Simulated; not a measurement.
A starting guess for WN:

```yaml
crystal:
  lattice:
    - [2.87000, 0.00000, 0.00000]
    - [-1.43500, 2.48549, 0.00000]
    - [0.00000, 0.00000, 5.60000]
  atoms:
    - { symbol: W, position: [0.00000, 0.00000, 0.00000], spin: 2.0 }
    - { symbol: W, position: [0.00000, 0.00000, 0.50000], spin: 2.0 }
    - { symbol: N, position: [0.33333, 0.66667, 0.25000] }
    - { symbol: N, position: [0.66667, 0.33333, 0.75000] }
```

What pressure does plane-wave PAW PBE find here?

10.3 GPa.

Cell and atoms are relaxed under the start's symmetry. What changes?

The volume grows by 2.2 % and the energy changes by -24 meV/atom; space group P6_3/mmc. Structure at the end of this first relaxation, on a coarse k-mesh:
```yaml
crystal:
  lattice:
    - [2.85361, 0.00000, 0.00000]
    - [-1.42680, 2.47130, 0.00000]
    - [0.00000, 0.00000, 5.78824]
  atoms:
    - { symbol: W, position: [0.00000, 0.00000, 0.00000] }
    - { symbol: W, position: [0.00000, 0.00000, 0.50000] }
    - { symbol: N, position: [0.33333, 0.66667, 0.25000] }
    - { symbol: N, position: [0.66667, 0.33333, 0.75000] }
```

The start of the workflow was typed in or built on a structure type; neither database checked (COD, Materials Project) lists it. COD files the formula under space group No. 187, 225, so this cell is another polymorph or a model. Its standing as an ambient phase is unchecked. The cell was relaxed with PBE under the symmetry of its start; its stability against distortions is not shown here. The workflow began spin-polarised and lost its moments. Spin–orbit coupling is left out wherever it is not named.

Potentials: the earlier of the program's two PAW sets.
